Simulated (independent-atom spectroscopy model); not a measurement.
# Ca₂BN₂Cl: X-ray fluorescence

Material: Ca₂BN₂Cl, density 2.466 g/cm³ (from a DFT-relaxed cell). Calculated with the Sherman equation for a thick sample under monochromatic light: primary fluorescence only, ideal detector. Only a fixed set of main lines is modelled (Kα, Kβ; from Sc Lℓ, Lη, Lα, Lβ1-4,6,15, Lγ1-3; from Gd Mα and Mβ, which are rough), and Siegbahn partners within 80 eV are merged at their weighted mean. Lines under 1 keV or 0.3 % are left out.

Conditions: 17.479 keV photons, incidence 45°, take-off 45° from the surface.

| energy (keV) | assignment | relative intensity | depth (μm) |
| --- | --- | --- | --- |
| 2.622 | Cl Kα1,2 | 16.2 | 9.4 |
| 2.816 | Cl Kβ1,3 | 1.6 | 11 |
| 3.690 | Ca Kα1,2 | 100.0 | 9.2 |
| 4.013 | Ca Kβ1,3 | 15.7 | 12 |

The depth is the 1/e sampling depth of each line in this geometry.

No peak is listed for B, N: its lines are not excited, lie outside the range or fall under the cut.
